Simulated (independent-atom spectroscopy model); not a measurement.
YIr₂: neutron scattering length density

Material: YIr₂, density 14.761 g/cm³ (from a cell in the Crystallography Open Database). Computed from tabulated neutron scattering lengths and cross sections; absorption goes as the wavelength, and magnetic scattering is left out. The compound holds a resonant absorber, so the scattering length and the 1/v rule are uncertain.

Wavelength 6 Å.

```
Scattering length density                                : 5.44 × 10⁻⁶ Å⁻²
Absorption coefficient                                   : 53.4 cm⁻¹
Incoherent coefficient                                   : 0.00282 cm⁻¹
N × coherent cross section (no crystal structure)        : 0.671 cm⁻¹
1/e length, absorption and incoherent                    : 0.187 mm
X-ray scattering length density at Cu Kα (rₑNΣf₁, Henke) : 97.3 × 10⁻⁶ Å⁻²
```
